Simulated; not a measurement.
ScAg (CsCl type)

```yaml
crystal:
  lattice:
    - [6.67812, 0.00000, 0.00000]
    - [0.00000, 3.33906, 0.00000]
    - [0.00000, 0.00000, 3.33906]
  atoms:
    - { symbol: Sc, position: [0.25000, 0.50000, 0.50000] }
    - { symbol: Sc, position: [0.75000, 0.50000, 0.50000] }
    - { symbol: Ag, position: [0.00000, 0.00000, 0.00000] }
    - { symbol: Ag, position: [0.50000, 0.00000, 0.00000] }
```

The atoms are displaced by Q × the pattern below (from a DFPT mode at X = (0.5, 0.0, 0.0), largest move 1; Q in Å), at fixed cell. It is one choice among 2 degenerate patterns. (q is in reciprocal vectors of the primitive cell; the cell shown is doubled to hold the pattern.)

```json
[
 {"atom": "Ag3", "x": "0.000", "y": "0.000", "z": "-1.000"},
 {"atom": "Ag4", "x": "0.000", "y": "0.000", "z": "1.000"}
]
```

Atoms not listed stay in place.

These are LDA (plane waves to 420 eV, PAW, scalar-relativistic) values and carry that method's errors. k mesh 7×14×14 (Γ-centred), Fermi-Dirac smearing 0.05 eV. The energy includes the smearing's −TS. With partly filled bands, energies and forces of such displacements shift with the k mesh and the smearing. ScAg is run without spin polarisation. ScAg was relaxed with its symmetry unable to fall. ΔE is measured from the undisplaced structure. The last digit holds for this mesh only.

```csv
Q (Å),ΔE (meV/cell)
-0.2800,282.4
-0.2333,withheld
-0.1867,123.5
-0.1400,69.1
-0.0933,30.6
-0.0467,7.6
0.0000,0.0
0.0467,7.6
0.0933,30.6
0.1400,69.1
0.1867,123.5
0.2333,withheld
0.2800,282.4
```

Q: Fit an even polynomial form (powers 2, 4) to the given rows and predict ΔE at Q = -0.2333.

A: Least squares on the 11 given rows: ΔE = (3498)·Q² + (1327)·Q⁴, in meV/cell with Q in Å; root-mean-square residual 0.03 meV/cell. At -0.2333 the fit gives 194.3 meV/cell; the calculation gives 194.4 meV/cell, so the interpolation is off by -0.1 (-0.1 %). The quadratic term alone would give 190.4 meV/cell.

(For displaced atoms, the force is minus the slope of the energy, and its curvature is a force constant, which sets phonon frequencies.)
